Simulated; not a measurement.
Data sheet: In2Se3 (DFT)

In2Se3:
```yaml
crystal:
  lattice:
    - [3.39162, 1.95817, 0.00000]
    - [-3.39162, 1.95817, 0.00000]
    - [-0.00129, 0.00000, 9.17235]
  atoms:
    - { symbol: In, position: [0.33334, 0.66666, 0.19867] }
    - { symbol: In, position: [0.66666, 0.33334, 0.80133] }
    - { symbol: Se, position: [0.00000, 0.00000, 0.00000] }
    - { symbol: Se, position: [0.33323, 0.66677, 0.65581] }
    - { symbol: Se, position: [0.66677, 0.33323, 0.34419] }
```

Space group P-3m1 (No. 164), La2O3 or Ni2Al3 type; conventional cell a = 3.9163 Å, b = 3.9163 Å, c = 9.1723 Å, α = 90.00°, β = 90.00°, γ = 120.00°.

Method: plane-wave PAW LDA. The cell and atoms are relaxed at this level. Other levels are named where they apply.

### Cell and energy

| Item | Result |
|---|---|
| Volume per atom | 24.37 Å³ |
| Density | 6.36 g/cm³ |
| Formation energy from the elements (no fitted shifts) | -0.47 eV/atom |

### Electronic structure

| Property | Value |
|---|---|
| Electronic character | metallic (no gap) |
| Density of states at the Fermi level | 0.19 states/eV per atom (mean over ±0.08 eV) |

The workflow started from a Materials Project entry (that database holds measured and hypothetical structures alike); the Crystallography Open Database copy checked does not list it. COD files the formula under space group No. 160, 166, 169, 170. Whether it is the stable phase at ambient conditions was not checked. Symmetry was held in the LDA relaxation; whether a distortion lowers the energy is not shown. A crystal of weakly bound layers computed without a dispersion correction: the cell and the soft elastic constants depend strongly on that. Point labels and valley counts follow the cell and symmetry of the run, lower than the named group. The references are the lowest solids computed at this level, not always the standard phases. Spin–orbit coupling is left out wherever it is not named.

Potentials: the earlier of the program's two PAW sets. The files were generated under PBE; for other functionals the program regenerates the frozen cores, and for LDA and PBEsol the local potential too.
